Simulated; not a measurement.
MgTe (rock salt, Fm-3m) under volume change, DFT-HSE06 with PAW potentials, scaled uniformly.

```csv
V (Å³/atom),E − E(relaxed) (meV/atom),P (GPa),gap on the k-mesh (eV)
23.738,39.1,5.79,1.15
24.521,16.4,3.55,1.13
25.304,3.9,1.63,1.10
26.086,0.0,-0.01,1.08
26.869,3.5,-1.41,1.06
27.651,13.4,-2.62,1.04
28.434,28.8,-3.65,1.01
```

What does a third-order Birch–Murnaghan fit give for V₀, B₀ and B′?

V₀ = 26.08 Å³/atom, B₀ = 50.6 GPa, B′ = 4.2.

How does the gap respond to pressure near equilibrium?

dE_g/d ln V ≈ -0.8 eV, so dE_g/dP = −(dE_g/d ln V)/B₀ ≈ 15 meV/GPa (for the gap sampled on this mesh).

A made-up cell: these elements were put on the sites of a structure type; the Crystallography Open Database copy checked does not list it. COD files the formula under space group No. 186, so this cell is another polymorph or a model. Its standing as an ambient phase is unchecked. Symmetry was held in the HSE06 relaxation; whether a distortion lowers the energy is not shown. Spin–orbit coupling is left out wherever it is not named.

Potentials: the later of the program's two PAW sets.
